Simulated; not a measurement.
YNi₂P₂:
```
YNi2P2
1.0
   -1.93949     1.93949     4.70629
    1.93949    -1.93949     4.70629
    1.93949     1.93949    -4.70629
Y Ni P
1 2 2
Cartesian
  0.00000   0.00000   0.00000
  1.93949   0.00000   2.35315
  0.00000   1.93949   2.35315
  0.00000   0.00000   3.54315
  0.00000   0.00000   5.86943
```

Relaxed with PBE.

Question: Map the electron localisation function on the plane through (0.000, 0.000, 0.000) spanned by u = [1, 1, 0] and v = [1, 0, 1] in lattice vectors, from PBE in a plane-wave PAW code.

Answer: x is the fraction of u, y of v (the angle between them is 90°; rows are the nearest grid lines); atoms in the plane: Y at (0.00, 0.00), Ni at (0.75, 0.50), Ni at (0.25, 0.50), P at (0.38, 0.00), P at (0.62, 0.00).
```
y \ x   0.000  0.100  0.175  0.275  0.375  0.450  0.550  0.625  0.725  0.825  0.900   1.00
------  -----  -----  -----  -----  -----  -----  -----  -----  -----  -----  -----  -----
1.00    0.328  0.602  0.108  0.594  0.000  0.711  0.711  0.000  0.594  0.108  0.602  0.328
0.947   0.516  0.556  0.119  0.601  0.001  0.716  0.716  0.001  0.601  0.119  0.556  0.516
0.842   0.857  0.223  0.204  0.530  0.663  0.706  0.706  0.663  0.530  0.204  0.223  0.857
0.789   0.791  0.116  0.243  0.333  0.814  0.656  0.656  0.814  0.333  0.243  0.116  0.791
0.684   0.116  0.175  0.196  0.217  0.596  0.455  0.455  0.596  0.217  0.196  0.175  0.116
0.632   0.063  0.255  0.200  0.314  0.386  0.337  0.337  0.386  0.314  0.200  0.255  0.063
0.526   0.123  0.300  0.250  0.582  0.227  0.219  0.219  0.227  0.582  0.250  0.300  0.123
0.474   0.123  0.300  0.250  0.582  0.227  0.219  0.219  0.227  0.582  0.250  0.300  0.123
0.368   0.063  0.255  0.200  0.314  0.386  0.337  0.337  0.386  0.314  0.200  0.255  0.063
0.316   0.116  0.175  0.196  0.217  0.596  0.455  0.455  0.596  0.217  0.196  0.175  0.116
0.211   0.791  0.116  0.243  0.333  0.814  0.656  0.656  0.814  0.333  0.243  0.116  0.791
0.158   0.857  0.223  0.204  0.530  0.663  0.706  0.706  0.663  0.530  0.204  0.223  0.857
0.0526  0.516  0.556  0.119  0.601  0.001  0.716  0.716  0.001  0.601  0.119  0.556  0.516
0.000   0.328  0.602  0.108  0.594  0.000  0.711  0.711  0.000  0.594  0.108  0.602  0.328
```

The density is the valence pseudo-density with augmentation charge, so density and ELF within about 1 Å of a nucleus are not all-electron values.

Space group I4/mmm. The workflow started from a Materials Project entry (that database holds measured and hypothetical structures alike); the Crystallography Open Database files this formula in space group No. 139, but the cells were not matched. Whether it is the stable phase at ambient conditions was not checked. Symmetry was held in the PBE relaxation; of distortions, only those at the zone centre were tested. No spin polarisation was allowed.

Potentials: the later of the program's two PAW sets.
